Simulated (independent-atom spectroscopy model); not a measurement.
## Ga₃SiNi₄: electron backscattering and penetration

Material: Ga₃SiNi₄, density 8.003 g/cm³ (from a DFT-relaxed cell). Monte Carlo simulation with 6000 electron tracks, free-atom Dirac elastic cross sections and the Joy-Luo stopping power; no straggling, secondaries or channelling.

Beam tilt 0° from the normal.

```
beam (keV)  backscatter coefficient  mean exit energy / beam energy  depth holding 99 % of tracks (nm)  median deposition depth (nm)  radius holding 90 % of exits (nm)
        10                     0.30                            0.69                                360                           110                                200
        25                     0.30                            0.68                               1600                           520                                940
        50                     0.30                            0.69                               5200                          1600                               3000
```

Run: 2.6 s of CPU time on 1 thread of Intel(R) Xeon(R) Processor @ 2.60GHz (shared host), peak memory 0.87 GiB.
